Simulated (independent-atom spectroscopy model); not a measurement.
**X-ray fluorescence of Tl₃VSe₂S₂**

Material: Tl₃VSe₂S₂, density 6.191 g/cm³ (from a DFT-relaxed cell). Calculated with the Sherman equation for a thick sample under monochromatic light: primary fluorescence only, ideal detector. Only a fixed set of main lines is modelled (Kα, Kβ; from Sc Lℓ, Lη, Lα, Lβ1-4,6,15, Lγ1-3; from Gd Mα and Mβ, which are rough), and Siegbahn partners within 80 eV are merged at their weighted mean. Lines under 1 keV or 0.3 % are left out.

Input settings:

```yaml
task: "xrf"
elements: ["Tl", "V", "Se", "S"]
counts: [3, 1, 2, 2]
density: 6.191   # g/cm^3
photon_energy: 30.0   # keV
incidence_angle: 90   # deg
take_off_angle: 30   # deg
```

Conditions: 30 keV photons, incidence 90°, take-off 30° from the surface.

```
energy (keV)  assignment  relative intensity  depth (μm)
       2.270    Tl Mα1,2                 1.6        0.72
       2.362       Tl Mβ                 1.0        0.79
       4.950     V Kα1,2                0.51         1.4
       8.953       Tl Lℓ                 4.2         5.3
      10.172      Tl Lα2                11.1         7.2
      10.268      Tl Lα1               100.0         7.3
      10.994       Tl Lη                 2.0         8.5
      11.208    Se Kα1,2                69.8         8.9
      11.812      Tl Lβ6                 1.9          10
      11.931      Tl Lβ4                11.4          10
      12.213      Tl Lβ1                93.0          11
      12.269   Tl Lβ2,15                31.5          11
      12.390      Tl Lβ3                13.7          11
      12.494    Se Kβ1,3                13.3          11
      12.652      Se Kβ2                0.75          12
      14.291      Tl Lγ1                11.6         6.7
      14.625      Tl Lγ2                 2.0         7.0
      14.738      Tl Lγ3                 1.9         5.7
```

The depth is the 1/e sampling depth of each line in this geometry.

No peak is listed for S: its lines are not excited, lie outside the range or fall under the cut.
